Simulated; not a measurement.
# InGa: settings compared

Input:

```yaml
crystal:
  lattice:
    - [0.0, 3.021253, 3.021253]
    - [3.021253, 0.0, 3.021253]
    - [3.021253, 3.021253, 0.0]
  atoms:
    - { symbol: In, position: [0.0, 0.0, 0.0] }
    - { symbol: Ga, position: [0.25, 0.25, 0.25] }
  symmetry: { tolerance: 0.0003 }
kpoints:
  mp_grid: { grid: [5, 5, 5], shift: [0, 0, 0] }
magnetization:
  spin_polarized: false
scf:
  occupations: { method: fermi_dirac }
hamiltonian:
  pseudopotentials: { kind: paw }
  xc: r2scan
basis:
  ecutwfc: 500
output:
  forces: true
  stress: true
  eigenvalues: true
relax:
  max_steps: 40
  cell: {}
```

Run with:

```bash
dft run input.yaml --threads 1 --pin off --max-ram 2560MiB --backend cpu --events-out ev --progress --plain --runs-dir out
```

Origin of the cell: a known structure type with other elements, at an estimated volume, so it need not be a known compound.

The smearing width isn't typed, so it takes its default of 0.1 eV.

Output of this run (shortened):

```
Pseudopotentials: kind: paw
Pseudopotential: In, paw, valence charge 13, recommended cutoff 500 eV (meta_gga), In.paw
Pseudopotential: Ga, paw, valence charge 13, recommended cutoff 500 eV (meta_gga), Ga.paw
Functional definition: r2SCAN
  exchange = r2scan_x(k0 = k0, k1 = k1, a1 = a1)
  correlation = r2scan_c
Crystal: 2 atoms, lattice volume = 55.156 Å³
Basis set: ecut = 500 eV, 1411 PW (Γ), exchange–correlation on 128×128×128 points (64 copies of the dense FFT grid, shifted against one another)
Bands: 17, of which v1, the nominal top of the filled ones, is band 13 counted from 1 (12 counted from 0)
Symmetry: 24 space group operations
Space group: F-43m (ITA 216), of the structure as read, at distance tolerance 1.1e-3 Å
[… 7 lines left out …]
Initial density: superposition of atomic densities (neutral atoms: chi_scale 0, normalization atom), corrected by the library's trained network
Functional: x = r2scan, c = r2scan; τ floored in thin density (d = 2e-4 eV/Å³)
SCF iter   1: F=—  HF=-9401.407755 eV  Δρ=8.91e-3  dr2=2.41e-2  dr2_τ=4.92e-3
SCF iter   2: F=—  HF=-9401.426467 eV  Δρ=8.30e-3  dr2=2.27e-2  dr2_τ=1.81e-4  defer=2
SCF iter   3: F=—  HF=-9401.405968 eV  Δρ=1.20e-3  dr2=5.42e-4  dr2_τ=3.90e-6  defer=2
SCF iter   4: F=—  HF=-9401.405535 eV  Δρ=2.02e-4  dr2=1.84e-5  dr2_τ=2.73e-7  defer=2
SCF iter   5: F=—  HF=-9401.405548 eV  Δρ=6.77e-5  dr2=3.95e-6  dr2_τ=3.40e-8  defer=2
SCF iter   6: F=—  HF=-9401.405549 eV  Δρ=1.52e-5  dr2=2.30e-7  dr2_τ=1.30e-9  defer=2
SCF iter   7: F=-9401.405549 eV  HF=-9401.405549 eV  Δρ=3.07e-6  dr2=7.34e-9  dr2_τ=8.75e-11
relax step   1: F+E_penalty+E_count = -9401.405549 eV  Δ(F+E_penalty+E_count) = +0.000e0 eV  max|allowed force component| = 2.868e-16 eV/Å  Δτ_max = 0.0000 Å  P = +3.596 GPa  Ω = 55.156 Å³  ( […]
relax step   2: F+E_penalty+E_count = -9401.460095 eV  Δ(F+E_penalty+E_count) = -5.455e-2 eV  max|allowed force component| = 2.267e-16 eV/Å  Δτ_max = 0.0000 Å  P = +0.389 GPa  Ω = 59.808 Å³ […]
relax step   3: F+E_penalty+E_count = -9401.460801 eV  Δ(F+E_penalty+E_count) = -7.064e-4 eV  max|allowed force component| = 1.712e-16 eV/Å  Δτ_max = 0.0000 Å  P = +0.036 GPa  Ω = 60.426 Å³ […]
relax step   4: F+E_penalty+E_count = -9401.462126 eV  Δ(F+E_penalty+E_count) = -1.325e-3 eV  max|allowed force component| = 1.110e-16 eV/Å  Δτ_max = 0.0000 Å  P = +0.056 GPa  Ω = 60.426 Å³  stress off target by 5.57e-2 GPa […]
relax step   5: F+E_penalty+E_count = -9401.462126 eV  Δ(F+E_penalty+E_count) = -7.229e-7 eV  max|allowed force component| = 2.267e-16 eV/Å  Δτ_max = 0.0000 Å  P = +0.001 GPa  Ω = 60.525 Å³ […]
relax step   6: F+E_penalty+E_count = -9401.462145 eV  Δ(F+E_penalty+E_count) = -1.874e-5 eV  max|allowed force component| = 1.989e-16 eV/Å  Δτ_max = 0.0000 Å  P = +0.001 GPa  Ω = 60.525 Å³  stress off target by 1.27e-3 GPa […]
SCF 6 converged in 6 iterations: F = -9401.462145 eV  dr2 = 1.07e-11
basis re-selected at this cell: Δ(F+E_penalty+E_count) = -1.874e-5 eV, ΔP = +0.000 GPa vs the last step (what re-selecting the basis moved, of the pressure what is left beyond the Pulay corre […]
SCF converged after 6 iterations
Free energy (F): -9401.462145 eV
Harris-Foulkes:  -9401.462145 eV  (|F-HF|=8.91e-11)
Internal energy: -9401.403346 eV  (E = F + TS)
E sigma→0 (E₀):  -9401.432746 eV
Entropy (-TS):   -0.058799 eV (-29.400 meV/atom)
Fermi energy:    5.652331 eV
--- Per-component energies (eV) ---
  E_band       = -169.611063
  E_kinetic    = 355.220788
  E_local      = -3564.637274  (includes V_loc(G=0)·N_el)
  E_nonlocal   = 789.669855
  E_hartree    = 1565.717078
  E_xc         = -263.105093
  E_vxc        = -166.358631  (∫ρ·V_xc dr)
  E_paw        = -6181.264450  (= ΣΔE_a)
  E_vpaw       = -726.003407  (= ΣTr[D̂ρ^β])
  E_aug_tail   = -0.000033  (compensation charges beyond the density's cutoff)
  E_vtau       = 11.063535  (kinetic-family band-sum trace: ∫τ·v_τ [+ j·A + Jᵃ·Aᵃ] dr)
  E_ewald      = -2103.316694
  E_core_change = 0.312476  (= ΣΔE_core)
  E_smearing   = -0.058799  (= −TS)
  Σ components = -9401.462145   (vs F -9401.462145, Δ=0.00e0)
--- Forces (eV/Å), atoms counted from 1 ---
  atom   1  In     0.000000    -0.000000    -0.000000
  atom   2  Ga    -0.000000     0.000000     0.000000
  max |Σ_I F_I| component: 1.57e-16 eV/Å
--- Stress (GPa, compression-positive) ---
        0.001266       0.000000       0.000000
        0.000000       0.001266      -0.000000
        0.000000      -0.000000       0.001266
  P = ⅓ Tr σ = 0.0013 GPa (0.013 kbar)
--- Relaxed structure (4 steps of the walk, 4 accepted, 2 SCFs on fresh bases) ---
  F+E_penalty+E_count = -9401.462145 eV   max|allowed force component| = 1.989e-16 eV/Å   (the final SCF, on the basis selected at the relaxed cell)
  cell:  # Å, volume = 60.5248 Å³
    - [0.0, 3.116266, 3.116266]
    - [3.116266, 0.0, 3.116266]
    - [3.116266, 3.116266, 0.0]
  atoms:
    - { symbol: In, position: [0.0, 0.0, 0.0] }
    - { symbol: Ga, position: [0.25, 0.25, 0.25] }
```

The same input was run again with these changes:

1. `scf.n_extra_bands` default → 16
2. `basis.ecutwfc` 500 → "350 eV"
3. `crystal.symmetry` { tolerance: 0.0003 } → { detect: false }; `scf.mixing.preconditioner` default → resta; `kpoints.mp_grid.grid` [5, 5, 5] → [6, 6, 6]
4. `scf.convergence.dr2_threshold` default → 0.0001

```
 run          end  SCF iterations  volume (Å³/atom)  max force component (eV/Å)  moment (μB)  ΔE(σ→0) (meV/atom)
base    converged              39             30.26                       0.000            –                   0
   1    converged              39             30.26                       0.000            –                0.00
   2    converged              46             30.25                       0.000            –                6.15
   3  cut by time             123                 –                           –            –                   –
   4    converged              21             30.26                       0.000            –                0.00
```

Energies are compared only where functional, datasets, charge and starting cell are the same.

Not properties of the system: run 2 (too coarse or loose: `basis.ecutwfc` = "350 eV").

Caveats of the base run: the k mesh is coarse if the cell is a metal; the relaxation held the start's symmetry, so the end may be a saddle point.

Run 2: the cutoff lies below the datasets' advice.
Run 4: the SCF threshold is loose for forces; the printed levels are not confirmed.

Time of the base run: 27 s on 1 thread of Arm Neoverse V1, on a shared host, peak memory 0.52 GiB, from the program's own first density.
